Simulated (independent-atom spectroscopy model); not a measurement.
Calculated thin-foil intensities (RBEB ionisation, xraylib yields and rates) for an ideal detector. Only a fixed set of main lines is modelled (Kα, Kβ; from Sc Lℓ, Lη, Lα, Lβ1-4,6,15, Lγ1-3; from Gd Mα and Mβ, which are rough), and Siegbahn partners within 80 eV are merged at their weighted mean. Lines under 0.5 % are left out. Conditions: 80 keV beam, spectrum up to 20 keV.

**Question.** Every element of the compound shows at least one peak. Which elements are present, and in what ratio?

| energy (keV) | relative intensity |
| --- | --- |
| 1.709 | 87.3 |
| 1.766 | 27.3 |
| 3.188 | 3.8 |
| 3.437 | 1.2 |
| 3.604 | 100.0 |
| 3.844 | 43.5 |
| 3.915 | 16.6 |
| 3.980 | 0.78 |
| 4.101 | 12.6 |
| 4.349 | 5.6 |
| 4.600 | 3.4 |
| 7.173 | 1.8 |
| 8.140 | 39.6 |
| 9.213 | 3.0 |
| 9.343 | 16.2 |
| 9.488 | 3.8 |
| 9.651 | 6.9 |
| 10.895 | 3.0 |
| 11.251 | 1.7 |

In this model the signal per atom, relative to the largest, is 1.00 for the peak at 1.709, 0.573 for the peak at 3.604.

**Answer.** TaSb₂. Assignments: 1.709 Ta Mα1,2, 1.766 Ta Mβ, 3.188 Sb Lℓ, 3.437 Sb Lη, 3.604 Sb Lα1,2, 3.844 Sb Lβ1, 3.915 Sb Lβ3,4, 3.980 Sb Lβ6, 4.101 Sb Lβ2,15, 4.349 Sb Lγ1, 4.600 Sb Lγ2,3, 7.173 Ta Lℓ, 8.140 Ta Lα1,2, 9.213 Ta Lβ4, 9.343 Ta Lβ1, 9.488 Ta Lβ3, 9.651 Ta Lβ2,15, 10.895 Ta Lγ1, 11.251 Ta Lγ2,3. Intensity over signal per atom gives Ta 87.3/1.00 ≈ 87, Sb 100.0/0.573 ≈ 170, in the ratio 1 : 2.
